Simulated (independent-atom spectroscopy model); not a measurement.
Ion backscattering of SmAl₁₀Ru₂

Material: SmAl₁₀Ru₂, density 4.9 g/cm³ (from a DFT-relaxed cell). Calculated for a thin film: kinematic factor at the mean atomic weight, Rutherford cross section in the laboratory frame with L'Ecuyer screening, area = atoms × cross section. Energy loss, isotope splitting and nuclear resonances are left out, resolution is ideal, and atoms about as light as the ion give no peak.

Conditions: 2.3 MeV ⁴He ions, scattering angle 170°.

```tsv
energy (keV)	assignment	relative intensity	kinematic factor	cross section (b/sr)
1271	Al	42.1	0.5525	0.161
1965	Ru	100.0	0.8545	1.91
2069	Sm	99.1	0.8997	3.78
```
